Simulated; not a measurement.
**SrAl₂Te₄ in 8 trial structures**

SrAl₂Te₄ was placed in 8 structures, taken from a database of computed structures, borrowed from other compounds or built from prototypes, and relaxed with PBEsol and then r2SCAN+rVV10 in a plane-wave code, symmetry kept. Energies are static, from a final single point; gaps are the least over its mesh and special points. Computed values for non-magnetic cells; some structures come from databases, others from prototypes and may be hypothetical.

| start | ends in | volume (Å³/atom) | energy, r2SCAN+rVV10 (meV/atom) | gap, r2SCAN+rVV10 (eV) | shaken (PBEsol) |
| --- | --- | --- | --- | --- | --- |
| NaMn2O4 type (No. 2) | P2/m | 31.35 | 172 | 0.63 | returns (7 atoms) |
| MnAl2Te4 type (No. 121) | I-42m | 38.28 | 176 | 1.40 | falls 61 meV |
| TiCr2S4 type (No. 12) | C2/m | 31.15 | 139 | 0.86 | returns (7 atoms) |
| database cell I422 (7 atoms) | I422 | 32.97 | 0 | 1.86 | returns (7 atoms) |
| CdGa2S4 type (No. 82) | I-4 | 34.14 | 46 | 2.68 | returns (7 atoms) |
| MgIn2Se4 type (No. 166) | R-3m | 34.26 | 149 | 0.61 | returns (7 atoms) |
| MnGa2S4 type (No. 82) | I-4 | 34.14 | 46 | 2.68 | returns (7 atoms) |
| CaY2Te4 type (No. 10) | P2/m | 31.34 | 172 | 0.63 | returns (7 atoms) |

Energies count from the lowest cell; the last column tells what a randomly displaced small cell does when relaxed without symmetry, which tests only the distortions that fit it.

Of the symmetric cells the lowest is the one started from database cell I422 (7 atoms), which ends in I422 (No. 97), 46 meV an atom below the next (CdGa2S4 type (No. 82)). Other structures, not tried here, could lie lower.

The start from MnGa2S4 type (No. 82) relaxes into the same structure as CdGa2S4 type (No. 82). The start from CaY2Te4 type (No. 10) relaxes into the same structure as NaMn2O4 type (No. 2). The falls are PBEsol's, in meV an atom on the shaken cell's own mesh; a cell that falls isn't a minimum, and its place in the table may change once it distorts.

The cells in order of energy (the first three):
- database cell I422 (7 atoms): I422, 32.97 Å³ an atom. Around Sr lie 8 Te at 3.50 Å; around Al lie 4 Te at 2.63 Å; around Te lie 2 Al at 2.63 Å and 2 Sr at 3.50 Å.
- CdGa2S4 type (No. 82): I-4, 34.14 Å³ an atom. Sr has 8 Te at 3.34–3.70 Å; Al has 4 Te at 2.64 Å; Al has 4 Te at 2.61 Å; Te has 2 Al at 2.61–2.64 Å and 2 Sr at 3.34–3.70 Å.
- TiCr2S4 type (No. 12): C2/m, 31.15 Å³ an atom. Sr has 6 Te at 3.26–3.29 Å; Al has 6 Te at 2.77–2.90 Å; Te has 3 Al at 2.79–2.90 Å and 2 Sr at 3.26 Å; Te has 3 Al at 2.77–2.78 Å and 1 Sr at 3.29 Å.

The lowest symmetric cell:
```
Sr Al Te
1.0
    -4.15253    4.15253    3.34631
     4.15253   -4.15253    3.34631
     4.15253    4.15253   -3.34631
Sr Al Te
1 2 4
Direct
  0.00000 0.00000 0.00000
  0.00000 0.50000 0.50000
  0.50000 0.00000 0.50000
  0.07729 0.92271 0.50000
  0.57729 0.07729 0.15458
  0.92271 0.42271 0.84542
  0.42271 0.57729 0.50000
```

No spin-orbit coupling is included; it can move band edges with weight on the heavy atoms by tenths of an eV.

Wall-clock times with 7 atoms in the input: r2SCAN+rVV10 single point (8 runs), 28 to 66 s each; PBEsol relaxation (16 runs), 16 s to 3.7 min each; r2SCAN+rVV10 relaxation (8 runs), 65 s to 2.9 min each. They ran on 4 threads of various AMD EPYC, Arm Neoverse and Intel Xeon processors. Launch command: `dft run input.yaml --threads 4 --pin off --max-ram 4608MiB --backend cpu --events-out ev --progress --plain --runs-dir out`. This isn't a like-for-like benchmark. The hosts were shared, so the times are rough. The program was a development build.
